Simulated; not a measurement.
VSe$_{2}$ (CdI2 type, space group No. 164), PBE in a plane-wave PAW code, all energies at zero smearing, with the estimated change up to a 700 eV cutoff added, with one set of potentials and settings (totals compare only within such a set). Cell of 3 atoms (2 Se, 1 V): -13852.671 eV.

```csv
element,reference phase,E (eV/atom)
Se,"P3_121, 3 atoms in the cell",-5469.0798
V,"Im-3m, 1 atoms in the cell",-2912.4140
```

Formation energy per atom, worked out: (-13852.671 − 2×(-5469.0798) − 1×(-2912.4140))/3 = -0.699 eV/atom (-67 kJ per mol of atoms), at 0 K, without zero-point energy or fitted corrections.

Space group P-3m1 (CdI2 type). The workflow started from an entry of the Crystallography Open Database (COD). Its standing as an ambient phase is unchecked. The cell was relaxed with PBE under the symmetry of its start; its stability against distortions is not shown here. Magnetic state: ferromagnetic, chosen from 5 collinear starts compared on coarse meshes (ties went to the first, and starts can fall back to one state), not a proven ground state. No Hubbard U is applied. A crystal of weakly bound layers computed without a dispersion correction: the cell and the soft elastic constants depend strongly on that. The references are the lowest solids computed at this level, not always the standard phases.

Potentials: the later of the program's two PAW sets.
